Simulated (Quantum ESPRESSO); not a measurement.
# Electric field gradients in Ba$_{2}$ZnWO$_{6}$ (changed cell)

```
CELL_PARAMETERS angstrom
      0.00000     4.13025     4.13025
      4.13025     0.00000     4.13025
      4.13025     4.13025     0.00000
ATOMIC_POSITIONS crystal
  Ba 0.75000 0.75000 0.75000
  Ba 0.25000 0.25000 0.25000
  Zn 0.50000 0.50000 0.50000
  W  0.00000 0.00000 0.00000
  O  0.75750 0.24250 0.75750
  O  0.24250 0.75750 0.24250
  O  0.75750 0.24250 0.24250
  O  0.24250 0.75750 0.75750
  O  0.75750 0.75750 0.24250
  O  0.24250 0.24250 0.75750
```
The cell was made here from a computed Materials Project entry: O5 and its equivalents moved by 0.04 Å along (0.00, -1.00, 0.00), space group kept. The parent is Ba2ZnWO6 in Fm-3m; whether this form has been observed was not checked. Stability against distortions was not tested. The run has no spin polarisation.

Computed: field gradients by the PAW reconstruction of the field gradient on a scalar-relativistic PBE ground state (a modified build of Quantum ESPRESSO, JTH datasets), 22.5 Ha, k-mesh 5×5×5 through Γ.

```
site                         site symmetry  Vzz (a.u.)   η_Q  ∣C_Q∣ (MHz)
---------------------------  -------------  ----------  ----  -----------
Ba (atoms 1, 2)                       -43m           0     –    0 (¹³⁷Ba)
Zn (atom 3)                           m-3m           0     –     0 (⁶⁷Zn)
W (atom 4)                            m-3m           0     –            –
O (atoms 5, 6, 7, 8, 9, 10)            4mm       0.394  0.00   2.37 (¹⁷O)
```

Quadrupole moments taken as inputs (sizes, barn, from the tables of PySCF and pymatgen): ¹³⁷Ba 0.245, ⁶⁷Zn 0.15, ¹⁷O 0.0256.

Principal values are ordered |Vxx| ≤ |Vyy| ≤ |Vzz|, η = (Vxx − Vyy)/Vzz, and C_Q = eQVzz/h is given by its size. Cores are frozen. Against all-electron runs on small test molecules, this scheme's |Vzz| missed by −2 to +6 % on O.
